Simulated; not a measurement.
AgBr:
```
CELL_PARAMETERS angstrom
      0.00000     2.79192     2.79192
      2.79192     0.00000     2.79192
      2.79192     2.79192     0.00000
ATOMIC_POSITIONS crystal
  Ag 0.50000 0.50000 0.50000
  Br 0.00000 0.00000 0.00000
```

Tensor components refer to the Cartesian frame of this cell.

Q: Give the high-frequency dielectric tensor and the Born effective charge tensors of the independent atoms from DFPT, LDA (plane waves, PAW).

A: 
ε∞:
```
6.93  0.00  0.00
0.00  6.93  0.00
0.00  0.00  6.93
```
Z* of atom 1 (Ag), rows: field, columns: displacement, in e:
```
1.51  0.00  0.00
0.00  1.51  0.00
0.00  0.00  1.51
```
Z* of atom 2 (Br), rows: field, columns: displacement, in e:
```
-1.51   0.00   0.00
 0.00  -1.51   0.00
 0.00   0.00  -1.51
```

Space group Fm-3m (rock salt). The cell was relaxed with LDA under the symmetry of its start; phonons on a q-mesh show no instability. The run is not spin-polarised. Spin–orbit coupling is left out wherever it is not named.

Potentials: the later of the program's two PAW sets.
